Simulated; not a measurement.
SiGe:
```cif
data_Ge2Si2
_chemical_formula_sum 'Si2 Ge2'
_space_group_name_H-M_alt 'P63mc'
_space_group_IT_number 186
_space_group_name_Hall 'P 6c -2c'
_cell_length_a 3.87040
_cell_length_b 3.87040
_cell_length_c 6.39435
_cell_angle_alpha 90.000
_cell_angle_beta 90.000
_cell_angle_gamma 120.000
loop_
_atom_site_label
_atom_site_type_symbol
_atom_site_symmetry_multiplicity
_atom_site_Wyckoff_symbol
_atom_site_fract_x
_atom_site_fract_y
_atom_site_fract_z
_atom_site_occupancy
Si1 Si 2 b 0.33333 0.66667 0.37452 1
Ge1 Ge 2 b 0.33333 0.66667 0.00048 1
```

Relaxed at zero pressure with LDA in a plane-wave PAW code.

Task: The volume is raised by 9 % and shape and atoms relax at that volume. What pressure results, and how do the axes share the change?

Result: -6.0 GPa; a 2.9 %, b 2.9 %, c 2.9 %; the energy rises by 38 meV/atom.

Task: The gap sampled on the k-mesh is 0.32 eV before. And after?

Result: 0.18 eV.

Task: Give the new structure.

Result: 
Space group P6₃mc (No. 186); a = 3.9844 Å, b = 3.9844 Å, c = 6.5768 Å, α = 90.00°, β = 90.00°, γ = 120.00°

```tsv
atom	site	symmetry	x	y	z
Si	2b	3m.	0.3333	0.6667	0.3748
Ge	2b	3m.	0.3333	0.6667	0.0002
```

The phase is kept; no other phase was compared at this pressure.

Space group P6_3mc (wurtzite). The first step of the workflow began from a Materials Project structure, measured or hypothetical; the Crystallography Open Database copy checked does not list it. Whether it is the stable phase at ambient conditions was not checked. The cell was relaxed with LDA under the symmetry of its start; of distortions, only those at the zone centre were tested. Spin–orbit coupling is left out wherever it is not named.

Potentials: the later of the program's two PAW sets.
